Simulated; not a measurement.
A plane-wave DFT run (scalar-relativistic PAW potentials unless the input names others): input and command.

```yaml
crystal:
  lattice:
    - [-4.1450303471, 4.1450303471, 3.2559198457]
    - [4.1450303471, -4.1450303471, 3.2559198457]
    - [4.1450303471, 4.1450303471, -3.2559198457]
  atoms:
    - { symbol: S, position: [0.0, 0.0, 0.0] }
    - { symbol: S, position: [0.75, 0.25, 0.5] }
    - { symbol: O, position: [0.0216091673, 0.8727610298, 0.1488481374], spin: 0.4 }
    - { symbol: O, position: [0.6227610298, 0.9739128924, 0.3511518626], spin: 0.4 }
    - { symbol: O, position: [0.7239128924, 0.8727610298, 0.8511518626], spin: 0.4 }
    - { symbol: O, position: [0.6227610298, 0.2716091673, 0.6488481374], spin: 0.4 }
    - { symbol: O, position: [0.7283908328, 0.3772389702, 0.3511518626], spin: 0.4 }
    - { symbol: O, position: [0.1272389702, 0.9783908328, 0.8511518626], spin: 0.4 }
    - { symbol: O, position: [0.0260871076, 0.3772389702, 0.6488481374], spin: 0.4 }
    - { symbol: O, position: [0.1272389702, 0.2760871076, 0.1488481374], spin: 0.4 }
basis:
  ecutwfc: "350 eV"
kpoints:
  mp_grid: { grid: [8, 8, 8] }
hamiltonian:
  xc: pbe
  dispersion: d3bj
scf:
  occupations: { method: gaussian, width: 0.1 }
output:
  forces: true
  eigenvalues: true
  stress: true
magnetization:
  spin_polarized: true
total_charge: 1
```

```bash
dft run input.yaml --threads 1 --pin off --max-ram 2560MiB --backend cpu --events-out ev --progress --plain --runs-dir out
```

Abridged log:
```
Warning: basis.ecutwfc = 350 eV is below the records' recommended 420 eV, and the density's cutoff is lower with it unless basis.ecutrho_ratio is high enough to keep the records' density cutoff: compare with a run at a higher cutoff
Pseudopotentials: kind: paw
Pseudopotential: S, paw, valence charge 6, recommended cutoff 420 eV (normal)
Pseudopotential: O, paw, valence charge 6, recommended cutoff 420 eV (normal)
Functional definition: PBE
Crystal: 10 atoms, lattice volume = 223.763 Å³
Basis set: ecut = 350 eV, 3329 PW (Γ), exchange–correlation on 90×90×90 points (8 copies of the dense FFT grid, shifted against one another)
Bands: 42, of which v1, the nominal top of the filled ones, is band 30 counted from 1 (29 counted from 0)
Symmetry: 16 space group operations
Space group: I41/amd (ITA 141), of the structure as read, at distance tolerance 6.1e-5 Å
Magnetic group: BNS 141.551 (UNI 1211), of the structure as read, at distance tolerance 6.1e-5 Å
k-points: 59 of 512
Initial density: superposition of atomic densities (chi_scale 0.1, normalization cell, long waves kept (reshape's long-wave potential 0.06 eV rms))
Starting moments: Σ|m| = 3.2 μB on 8 of 10 sites
Initial wavefunctions: pseudopotential atomic-orbital guess
Functional: x = pbe(κ = 0.804, μ = 0.21951497), c = pbe(β = 0.06672455)
SCF iter   1: F=—  HF=-6328.419972 eV  |F-HF|=—  |Δ(HF+E_count)|=         —  Δρ=5.61e-2 (↑5.61e-2 ↓3.48e-2) dr2=1.04e1  dr2_m=1.27e0  M=5.000 μB ∫|m|=5.136 μB  β_m=1.00  ethr=3.10e-3  ⟨swp⟩=5.6  Hψ=23968  notcnv=0
SCF iter   2: F=—  HF=-6326.557627 eV  |F-HF|=—  |Δ(HF+E_count)|=    1.86e0  Δρ=2.50e-2 (↑2.50e-2 ↓2.08e-2) dr2=3.03e0  dr2_m=4.94e-2  M=5.000 μB ∫|m|=5.312 μB  β_m=1.00  ethr=3.10e-3  ⟨swp⟩=2.5  Hψ=10237  notcnv=0  defer=201
SCF iter   3: F=—  HF=-6325.878153 eV  |F-HF|=—  |Δ(HF+E_count)|=   6.79e-1  Δρ=8.69e-3 (↑8.69e-3 ↓8.51e-3) dr2=2.45e-1  dr2_m=2.96e-3  M=5.000 μB ∫|m|=5.388 μB  β_m=1.00  ethr=3.10e-3  ⟨swp⟩=2.9  Hψ=8966  notcnv=0  defer=201
SCF iter   4: F=—  HF=-6325.931029 eV  |F-HF|=—  |Δ(HF+E_count)|=   5.29e-2  Δρ=2.14e-3 (↑1.96e-3 ↓2.14e-3) dr2=1.72e-2  dr2_m=2.55e-4  M=5.000 μB ∫|m|=5.419 μB  β_m=1.00  ethr=4.15e-4  ⟨swp⟩=3.1  Hψ=9037  notcnv=0  defer=200
SCF iter   5: F=—  HF=-6325.976508 eV  |F-HF|=—  |Δ(HF+E_count)|=   4.55e-2  Δρ=6.59e-4 (↑5.10e-4 ↓6.59e-4) dr2=1.24e-3  dr2_m=1.19e-4  M=5.000 μB ∫|m|=5.436 μB  β_m=0.30  ethr=2.91e-5  ⟨swp⟩=2.2  Hψ=7783  notcnv=0  defer=200
Mixer restart at iter 5: flushing history
spin-set hold released at iteration 5 (site moments contracting): the magnetisation degrees of freedom join the quasi-Newton model from the next iteration; the mixer history was flushed
SCF iter   6: F=—  HF=-6326.002147 eV  |F-HF|=—  |Δ(HF+E_count)|=   2.56e-2  Δρ=4.86e-4 (↑3.62e-4 ↓4.86e-4) dr2=4.08e-4  dr2_m=1.64e-4  M=5.000 μB ∫|m|=5.443 μB  β_m=0.65  ethr=2.10e-6  ⟨swp⟩=2.0  Hψ=7510  notcnv=0  defer=200
SCF iter   7: F=—  HF=-6326.028601 eV  |F-HF|=—  |Δ(HF+E_count)|=   2.65e-2  Δρ=2.44e-4 (↑1.22e-4 ↓2.44e-4) dr2=5.30e-5  dr2_m=6.22e-5  M=5.000 μB ∫|m|=5.464 μB  β_m=0.65  ethr=6.91e-7  ⟨swp⟩=2.0  Hψ=8525  notcnv=0  defer=200
SCF iter   8: F=—  HF=-6326.028817 eV  |F-HF|=—  |Δ(HF+E_count)|=   2.16e-4  Δρ=9.80e-5 (↑9.80e-5 ↓9.48e-5) dr2=2.07e-6  dr2_m=1.78e-5  M=5.000 μB ∫|m|=5.467 μB  β_m=0.82  ethr=8.99e-8  ⟨swp⟩=2.0  Hψ=7790  notcnv=0  defer=200
SCF iter   9: F=—  HF=-6326.028831 eV  |F-HF|=—  |Δ(HF+E_count)|=   1.35e-5  Δρ=2.09e-5 (↑1.48e-5 ↓2.09e-5) dr2=1.44e-7  dr2_m=5.95e-7  M=5.000 μB ∫|m|=5.469 μB  β_m=0.90  ethr=3.50e-9  ⟨swp⟩=2.0  Hψ=8529  notcnv=0  defer=200
SCF iter  10: F=—  HF=-6326.028831 eV  |F-HF|=—  |Δ(HF+E_count)|=   4.63e-7  Δρ=4.84e-6 (↑4.84e-6 ↓3.06e-6) dr2=1.19e-7  dr2_m=6.64e-9  M=5.000 μB ∫|m|=5.469 μB  β_m=0.75  ethr=1.69e-10  ⟨swp⟩=11.0  Hψ=21598  notcnv=0
SCF iter  11: F=-6326.028831 eV  HF=-6326.028831 eV  |F-HF|=1.40e-8  |Δ(HF+E_count)|=   2.72e-8  Δρ=1.82e-6 (↑1.47e-6 ↓1.82e-6) dr2=1.72e-8  dr2_m=1.80e-9  M=5.000 μB ∫|m|=5.469 μB  ethr=1.69e-10  ⟨swp⟩=4.0  Hψ=14684  notcnv=0
SCF 1 converged in 11 iterations: F = -6326.028831 eV  dr2 = 1.72e-8
SCF converged after 11 iterations
Magnetization: 5.0000 μB (32.0000 up, 27.0000 down)
Absolute magnetization: 5.4705 μB (∫|ρ↑−ρ↓|, with the PAW one-centre terms)
Spin contamination: 0.0246 ħ² per cell (⟨S²⟩ above its minimum at these occupations)
Per-site moments (μB) at R_I (Å): [(-0.03403999, 0.61311000), (-0.03403999, 0.61311000), (0.46064985, 0.61311000), (0.46064985, 0.61311000), (0.46064985, 0.61311000), (0.46064985, 0.61311000), (0.46064985, 0.61311000), (0.46064985, 0.61311000), (0.46064985, 0.61311000), (0.46064985, 0.61311000)]
Free energy (F): -6326.028831 eV
Harris-Foulkes:  -6326.028831 eV  (|F-HF|=1.40e-8)
Internal energy: -6325.955150 eV  (E = F + TS)
E sigma→0 (E₀):  -6325.991991 eV
Entropy (-TS):   -0.073681 eV (-7.368 meV/atom)
Fermi energy:    -3.308227 eV
  E_disp       = -0.577627  (pairwise vdW)
--- Forces (eV/Å), atoms counted from 1 ---
  atom   1  S      0.00000000     0.00000000     0.00000000
  atom   2  S      0.00000000     0.00000000     0.00000000
  atom   3  O      0.00000000     0.08469035    -0.07438487
  atom   4  O     -0.08469035     0.00000000    -0.07438487
  atom   5  O      0.00000000    -0.08469035    -0.07438487
  atom   6  O      0.08469035     0.00000000    -0.07438487
  atom   7  O      0.00000000    -0.08469035     0.07438487
  atom   8  O     -0.08469035     0.00000000     0.07438487
  atom   9  O      0.00000000     0.08469035     0.07438487
  atom  10  O      0.08469035     0.00000000     0.07438487
--- Stress (GPa, compression-positive) ---
       -0.203385       0.000000       0.000000
        0.000000      -0.203385       0.000000
        0.000000       0.000000      -0.400438
  P = ⅓ Tr σ = -0.2691 GPa (-2.691 kbar)
```

Apart from outputs, empty bands and the relaxation, which only the reference makes, the input differs from a reference run on usual settings in hamiltonian.dispersion: not typed → "d3bj"; basis.ecutwfc: 420 → "350 eV"; total_charge: not typed → 1. The reference, at the same geometry, ended its own course with pressure 0.01 GPa, largest force 0.001 eV/Å, gap on the mesh 0.01 eV. This run converged in 11 SCF iterations with a total energy on another zero, pressure -0.27 GPa (with the neutralising background of the charged cell), largest force 0.113 eV/Å, no gap on the mesh. Its cutoff is looser than usual. The Hamiltonian differs as well, so the change in the result can't be put down to that alone.

It took 30 s on 1 thread of Intel(R) Xeon(R) 6975P-C (Granite Rapids) (shared host), peak memory 0.83 GiB.